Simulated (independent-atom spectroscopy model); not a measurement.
Electron-excited X-ray lines of Dy₂Ge₅Ir₃

Material: Dy₂Ge₅Ir₃, density 11.454 g/cm³ (from a DFT-relaxed cell). Calculated thin-foil intensities (RBEB ionisation, xraylib yields and rates) for an ideal detector. Only a fixed set of main lines is modelled (Kα, Kβ; from Sc Lℓ, Lη, Lα, Lβ1-4,6,15, Lγ1-3; from Gd Mα and Mβ, which are rough), and Siegbahn partners within 80 eV are merged at their weighted mean. Lines under 0.5 % are left out.

Conditions: 200 keV beam, spectrum up to 20 keV.

```csv
energy (keV),assignment,relative intensity
1.037,Ge Lℓ,4.9
1.068,Ge Lη,1.9
1.188,"Ge Lα1,2",100.0
1.219,Ge Lβ1,42.3
1.291,"Dy Mα1,2",26.5
1.291,"Ge Lβ3,4",5.5
1.328,Dy Mβ,10.0
1.979,"Ir Mα1,2",95.4
2.052,Ir Mβ,37.0
5.743,Dy Lℓ,1.6
6.491,"Dy Lα1,2",38.4
7.204,Dy Lβ4,3.2
7.248,Dy Lβ1,16.9
7.370,Dy Lβ3,4.5
7.636,"Dy Lβ2,15",6.5
8.041,Ir Lℓ,2.9
8.426,Dy Lγ1,3.0
8.737,"Dy Lγ2,3",1.9
9.167,"Ir Lα1,2",59.8
9.650,Ir Lη,0.60
9.876,"Ge Kα1,2",84.0
10.510,Ir Lβ4,3.8
10.525,Ir Lβ6,0.71
10.708,Ir Lβ1,22.4
10.868,Ir Lβ3,4.5
10.919,"Ir Lβ2,15",10.9
10.980,"Ge Kβ1,3",12.0
12.513,Ir Lγ1,4.3
12.841,Ir Lγ2,0.95
12.924,Ir Lγ3,1.2
```

Q: How do the shares of the listed intensity compare with the atomic fractions?

A: Ge: 41.2 % of the intensity, 50.0 % of the atoms; Ir: 40.2 % of the intensity, 30.0 % of the atoms; Dy: 18.5 % of the intensity, 20.0 % of the atoms. Ionisation cross sections and fluorescence yields differ from line to line.
